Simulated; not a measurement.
Unnamed-code input:

Unnamed-code input:
```yaml
crystal:
  lattice:
    - [3.151488857, 0.0, 0.0]
    - [-1.5757444285, 2.7292694099, 0.0]
    - [0.0, 0.0, 13.4056041087]
  atoms:
    - { symbol: Sn, position: [0.3333333333, 0.6666666667, 0.75] }
    - { symbol: Sn, position: [0.6666666667, 0.3333333333, 0.25] }
    - { symbol: Mo, position: [0.3333333333, 0.6666666667, 0.0814323151] }
    - { symbol: Mo, position: [0.6666666667, 0.3333333333, 0.5814323151] }
    - { symbol: Mo, position: [0.6666666667, 0.3333333333, 0.9185676849] }
    - { symbol: Mo, position: [0.3333333333, 0.6666666667, 0.4185676849] }
    - { symbol: C, position: [0.0, 0.0, 0.0] }
    - { symbol: C, position: [0.0, 0.0, 0.5] }
kpoints:
  mp_grid: { grid: [15, 15, 3] }
basis: { xc_grid: 2 }
hamiltonian:
  xc: pbesol
  pseudopotentials: { paw: { folder: ./paw }, kind: paw }
scf:
  occupations: { method: gaussian, width: 0.05 }
relax:
  f_tol: 0.002
  max_steps: 60
  cell: { stress_tol: 0.015 }
output: { eigenvalues: true }
```

Output (shortened):

```
Relaxation: its limit of steps is 60 (relax.max_steps)
Pseudopotentials: kind: paw
Pseudopotential: Sn, paw, valence charge 14
Pseudopotential: Mo, paw, valence charge 14
Pseudopotential: C, paw, valence charge 4
Functional definition: PBEsol
Crystal: 8 atoms, lattice volume = 115.305 Å³
Basis set: ecut = 420 eV, 2217 PW (Γ), exchange–correlation on 48×48×180 points (8 copies of the dense FFT grid, shifted against one another)
Bands: 56, of which v1, the nominal top of the filled ones, is band 46 counted from 1 (45 counted from 0)
Symmetry: 24 space group operations
Space group: P63/mmc (ITA 194), of the structure as read, at distance tolerance 4.9e-5 Å
k-points: 54 of 675
PAW frozen core: Sn, regenerated for the run's functional, and the local potential with it
PAW frozen core: Mo, regenerated for the run's functional, and the local potential with it
PAW frozen core: C, regenerated for the run's functional, and the local potential with it
Initial density: superposition of atomic densities (chi_scale 0.1, normalization cell, long waves kept (reshape's long-wave potential 0.34 eV rms))
Initial wavefunctions: pseudopotential atomic-orbital guess
Eigensolver: davidson
Functional: x = pbesol(κ = 0.804, μ = 0.12345679012345678), c = pbesol(β = 0.046)
all-band conjugate gradients solve this SCF's bands
SCF 1 converged in 8 iterations: F = -31983.590566 eV  dr2 = 7.11e-8
relax step   1: F+E_penalty+E_count = -31983.59056625 eV  Δ(F+E_penalty+E_count) = +0.000e0 eV  max|allowed force component| = 1.227e-1 eV/Å  Δτ_max = 0.0000 Å  P = +0.011 GPa  Ω = 115.305 Å³  (8 SCF iters, dr2 threshold 1.00e-7 eV, accepted)
density extrapolation: transplant  |δρ|_rms = 4.924e-2 e/Å³  SAD shift = 2.100e-2 e/Å³
Crystal: 8 atoms, lattice volume = 115.902 Å³
Initial density: handed on by an earlier stage of this run
Initial wavefunctions: those handed on with the density
SCF 2 converged in 6 iterations: F = -31983.590462 eV  dr2 = 1.47e-8
relax step   2: F+E_penalty+E_count = -31983.59046206 eV  Δ(F+E_penalty+E_count) = +1.042e-4 eV  max|allowed force component| = 1.109e-1 eV/Å  Δτ_max = 0.0104 Å  P = -0.409 GPa  Ω = 115.902 Å³  energy of the carried Pulay correction = -2.582e-4 eV  (6 SCF …
density extrapolation: transplant  |δρ|_rms = 4.915e-2 e/Å³  SAD shift = 1.095e-2 e/Å³
Crystal: 8 atoms, lattice volume = 115.475 Å³
SCF 3 converged in 6 iterations: F = -31983.592646 eV  dr2 = 2.74e-9
relax step   3: F+E_penalty+E_count = -31983.59264626 eV  Δ(F+E_penalty+E_count) = -2.184e-3 eV  max|allowed force component| = 3.922e-3 eV/Å  Δτ_max = 0.0054 Å  P = +0.049 GPa  Ω = 115.475 Å³  energy of the carried Pulay correction = -7.368e-5 eV  (6 SCF …
density extrapolation: transplant  |δρ|_rms = 4.924e-2 e/Å³  SAD shift = 2.783e-4 e/Å³
Crystal: 8 atoms, lattice volume = 115.500 Å³
SCF 4 converged in 6 iterations: F = -31983.592640 eV  dr2 = 1.89e-12
relax step   4: F+E_penalty+E_count = -31983.59263985 eV  Δ(F+E_penalty+E_count) = +6.408e-6 eV  max|allowed force component| = 4.123e-4 eV/Å  Δτ_max = 0.0001 Å  P = -0.005 GPa  Ω = 115.500 Å³  energy of the carried Pulay correction = -8.449e-5 eV  (6 SCF …
Crystal: 8 atoms, lattice volume = 115.500 Å³
Initial wavefunctions: pseudopotential atomic-orbital guess (no wavefunctions were taken with the density)
SCF 5 converged in 8 iterations: F = -31983.592740 eV  dr2 = 1.58e-16
relax step   5: F+E_penalty+E_count = -31983.59274025 eV  Δ(F+E_penalty+E_count) = -1.004e-4 eV  max|allowed force component| = 4.137e-4 eV/Å  Δτ_max = 0.0000 Å  P = -0.004 GPa  Ω = 115.500 Å³  stress off target by 1.14e-2 GPa  SCF on the basis re-selected at …
SCF converged after 8 iterations
Stability not checked: this state was not tested for a lower state beside it, because too few of the mixer's solves of this state at the end of the SCF gave a …
Free energy (F): -31983.592740 eV
Harris-Foulkes:  -31983.592740 eV  (|F-HF|=7.28e-12)
Internal energy: -31983.586316 eV  (E = F + TS)
E sigma→0 (E₀):  -31983.589528 eV
Entropy (-TS):   -0.006424 eV (-0.803 meV/atom)
Fermi energy:    18.401124 eV
--- Per-component energies (eV) ---
  E_band       = -276.237199
  E_kinetic    = 2207.774440
  E_local      = -5193.550191  (includes V_loc(G=0)·N_el)
  E_nonlocal   = 945.451605
  E_hartree    = 2115.856751
  E_xc         = -1048.003379
  E_vxc        = -1159.253232  (∫ρ·V_xc dr)
  E_paw        = -21403.173756  (= ΣΔE_a)
  E_vpaw       = -1308.374133  (= ΣTr[D̂ρ^β])
  E_aug_tail   = 0.000809  (compensation charges beyond the density's cutoff)
  E_ewald      = -9609.391675
  E_core_change = 1.449080  (= ΣΔE_core)
  E_smearing   = -0.006424  (= −TS)
  E_closure    = 0.000000  (closes the sum)
  Σ components = -31983.592740   (vs F -31983.592740, Δ=0.00e0)
--- Forces (eV/Å), atoms counted from 1 ---
  atom   1  Sn     0.00000000     0.00000000     0.00000000
  atom   2  Sn     0.00000000     0.00000000     0.00000000
  atom   3  Mo     0.00000000     0.00000000    -0.00041370
  atom   4  Mo     0.00000000     0.00000000    -0.00041370
  atom   5  Mo     0.00000000     0.00000000     0.00041370
  atom   6  Mo     0.00000000     0.00000000     0.00041370
  atom   7  C      0.00000000     0.00000000     0.00000000
  atom   8  C      0.00000000     0.00000000     0.00000000
  max |Σ_I F_I| component: 4.63e-17 eV/Å
--- Stress (GPa, compression-positive) ---
       -0.000682       0.000000       0.000000
        0.000000      -0.000682       0.000000
        0.000000       0.000000      -0.011426
  P = ⅓ Tr σ = -0.0043 GPa (-0.043 kbar)
  The stress holds the Pulay correction. Without it, at fixed plane waves, as pw.x and ABINIT print it: P = -0.0736 GPa
  The stress includes an estimate of the error left by incomplete SCF convergence (largest component  0.0000 GPa; it does not cover the PAW one-centre terms).
--- Band table (eV; the first three rows and the last of 54) ---
  k-point 0: bands = ["-42.9461", "-42.9460", "-42.8250", "-42.8249", "-17.4051", "-17.3999", "-16.9276", "-16.9276", "-16.9275", "-16.9275", "-16.8102", "-16.8102", "-16.8102", "-16.8102", "-16.7626", "-16.7567", "-3.3141", "-3.3141", "-3.3140", "-3.3140", …
  k-point 1: bands = ["-42.9461", "-42.9460", "-42.8250", "-42.8249", "-17.4038", "-17.4012", "-16.9276", "-16.9276", "-16.9275", "-16.9275", "-16.8102", "-16.8102", "-16.8102", "-16.8102", "-16.7611", "-16.7582", "-3.3141", "-3.3141", "-3.3140", "-3.3140", …
  k-point 2: bands = ["-42.9431", "-42.9430", "-42.8243", "-42.8242", "-17.4006", "-17.3958", "-16.9552", "-16.9547", "-16.9357", "-16.9356", "-16.8236", "-16.8235", "-16.8107", "-16.8107", "-16.7572", "-16.7520", "-3.3165", "-3.3165", "-3.3030", "-3.3029", …
  k-point 53: bands = ["-42.8369", "-42.8369", "-42.8369", "-42.8369", "-17.3316", "-17.3313", "-17.3093", "-17.3093", "-17.3085", "-17.3085", "-17.0238", "-17.0234", "-16.8401", "-16.8401", "-16.8396", "-16.8396", "-3.2034", "-3.2034", "-3.1963", "-3.1963", …
  band table: 56 of 56 bands, residual norms ≤ 1.0e-3 eV
--- Relaxed structure (4 steps of the walk, 4 accepted, 1 SCFs on fresh bases) ---
  F+E_penalty+E_count = -31983.59274025 eV   max|allowed force component| = 4.137e-4 eV/Å   (the final SCF, on the basis selected at the relaxed cell)
to start a new deck from the relaxed geometry:
  cell:  # Å, volume = 115.5002 Å³
    - [3.15805416244384, 0.0, 0.0]
    - [-1.57902708122192, 2.734955131203554, 0.0]
    - [0.0, 0.0, 13.372508235055841]
  atoms:
    - { symbol: Sn, position: [0.33333333333333337, 0.6666666666666667, 0.7499999999999999] }
    - { symbol: Sn, position: [0.6666666666666667, 0.33333333333333337, 0.25] }
    - { symbol: Mo, position: [0.33333333333333337, 0.6666666666666667, 0.08106107849313804] }
    - { symbol: Mo, position: [0.6666666666666667, 0.33333333333333337, 0.5810610784931382] }
    - { symbol: Mo, position: [0.6666666666666667, 0.33333333333333337, 0.9189389215068618] }
    - { symbol: Mo, position: [0.33333333333333337, 0.6666666666666667, 0.41893892150686196] }
    - { symbol: C, position: [0.0, 0.0, 0.0] }
    - { symbol: C, position: [0.0, 0.0, 0.5] }
```

Cost: roughly 2.9 core-minutes on shared cores.

Space group P6_3/mmc. The start of the workflow was typed in or built on a structure type; neither database checked (COD, Materials Project) lists it. Whether it is the stable phase at ambient conditions was not checked. The PBEsol relaxation kept the symmetry of its start; its stability against distortions is not shown here. The run is not spin-polarised. Scalar-relativistic: spin–orbit coupling is off unless named, which matters more the heavier the elements.

Potentials: the earlier of the program's two PAW sets. The files were generated under PBE; for other functionals the program regenerates the frozen cores, and for LDA and PBEsol the local potential too.

The unnamed code is a plane-wave DFT program.
